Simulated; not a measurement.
LuIr$_{2}$ (cubic Laves (MgCu2 type)), relaxed with PBE (plane waves, PAW): a = b = c = 7.515 Å, α = β = γ = 90.00°.

ΔH_f (eV/atom): -0.79
B₀ by P(V) fit (GPa): 207

Question: The same phase is relaxed and computed with PBEsol in the same code. What are the cell and these values now?

Answer: a = 7.4262 Å, b = 7.4262 Å, c = 7.4262 Å, α = 90.00°, β = 90.00°, γ = 90.00°.

- ΔH_f (eV/atom) = -0.78
- B₀ by P(V) fit (GPa) = 228

Standing as an ambient phase not checked: LuIr2, cubic Laves (MgCu2 type). All cells were relaxed under the symmetry of their starts (and spin orders); stability against distortions was not tested throughout. Rows with no word on spin ran without spin polarisation. Scalar-relativistic: spin–orbit coupling is off unless named, which matters more the heavier the elements.

Potentials: the later of the program's two PAW sets.

The program is a plane-wave DFT code.

Formation energies count from the lowest solids of the elements computed at the same level, not from gases.
